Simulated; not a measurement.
CoIrN2:
```yaml
crystal:
  lattice:
    - [1.34834, 0.77847, 6.05917]
    - [-1.34834, 0.77847, 6.05917]
    - [0.00000, -1.55693, 6.05917]
  atoms:
    - { symbol: Co, position: [0.50000, 0.50000, 0.50000] }
    - { symbol: Ir, position: [0.00000, 0.00000, 0.00000] }
    - { symbol: N, position: [0.89387, 0.89387, 0.89387] }
    - { symbol: N, position: [0.10613, 0.10613, 0.10613] }
```
The run is spin-polarised and ferromagnetic, with a total moment of 0.37 μB per cell, mostly on Co; ↑ is the majority spin.

Relaxed with PBEsol. Special points in fractions of this cell's reciprocal vectors: Γ (0.000, 0.000, 0.000); T (0.500, 0.500, 0.500); H2 (0.822, 0.178, 0.500); H0 (0.500, -0.178, 0.178); L (0.500, 0.000, 0.000); S0 (0.339, -0.339, 0.000); S2 (0.661, 0.000, 0.339); F (0.500, 0.000, 0.500).

List the band energies nearest the Fermi level at these points for plane-wave PAW PBEsol.

In eV from the Fermi level; about four levels below and three above (degenerate sets whole), none deeper than 8.9 eV; … stands for higher levels left out; points with the same levels are listed once.

```tsv
k	below	above
Γ ↑	-0.74 -0.74 -0.08 -0.08	3.86 3.86 …
T ↑	-1.94 -1.94 -1.90 -1.90 -0.76	1.85 1.85 2.91 2.91
H2 ↑	-1.38 -1.04 -0.58 -0.28	2.00 2.47 3.80
L ↑	-1.97 -1.51 -1.11 -0.47	0.63 1.63 2.37
S0 ↑	-1.30 -1.06 -0.68 -0.17	1.90 2.55 3.76
F ↑	-1.82 -1.31 -1.10 -0.18	1.63 1.86 3.28
Γ ↓	-1.63 -1.63 -1.57 -0.70 -0.70	0.01 0.01 4.01 4.01
T ↓	-1.91 -1.91 -1.61 -1.61 -0.50	1.90 1.90 3.08 3.08
H2 ↓	-1.27 -0.73 -0.36 -0.02	2.15 2.63 3.85
L ↓	-1.74 -1.48 -0.76 -0.15	0.67 1.63 2.49
S0 ↓	-2.14 -1.22 -0.76 -0.42	0.07 2.05 2.71
F ↓	-1.75 -1.74 -1.25 -0.76	0.11 1.63 2.02
```

Space group R-3m. The start of the workflow was typed in or built on a structure type; neither database checked (COD, Materials Project) lists it. Its standing as an ambient phase is unchecked. Symmetry was held in the PBEsol relaxation; whether a distortion lowers the energy is not shown. Magnetic state: ferromagnetic, the only order run, not a proven ground state. Its formation energy is positive at this level, so the cell may be metastable or incomplete. No Hubbard U is applied. Scalar-relativistic: spin–orbit coupling is off unless named, which matters more the heavier the elements.

Potentials: the later of the program's two PAW sets.
